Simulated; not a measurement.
An input:

Input:
```yaml
crystal:
  lattice:
    - [3.9355569265, 0.0, 0.0]
    - [0.0, 3.9355569265, 0.0]
    - [0.0, 0.0, 3.9355569265]
  atoms:
    - { symbol: Ti, position: [0.5, 0.5, 0.5] }
    - { symbol: Pb, position: [0.0, 0.0, 0.0] }
    - { symbol: O, position: [0.5, 0.0, 0.5] }
    - { symbol: O, position: [0.0, 0.5, 0.5] }
    - { symbol: O, position: [0.5, 0.5, 0.0] }
kpoints:
  mp_grid: { grid: [6, 6, 6] }
hamiltonian:
  xc: r2scan
  pseudopotentials: { paw: { folder: ./paw }, kind: paw }
scf:
  occupations: { method: fixed }
output:
  optics: { e_range: [0.0, 15.0], de: 0.05, sigma: 0.1, bands: { spectra_wanted_up_to: 12 eV } }
```

### Question
How many symmetry operations and irreducible k-points will the run report?

### Answer
48 operations, 20 of 216 k-points.

### Question
With a cutoff of 500 eV, how many plane waves at Γ?

### Answer
1551.

It took roughly 23 core-seconds on shared server cores.

Space group Pm-3m (cubic perovskite). This is a known high-temperature phase of the composition, computed here at zero pressure and temperature. The r²SCAN relaxation kept the symmetry of its start. At this level the phase is dynamically unstable (imaginary phonons). No spin polarisation was allowed. Spin–orbit coupling is left out wherever it is not named.

Potentials: the earlier of the program's two PAW sets.

The program is a plane-wave DFT code.
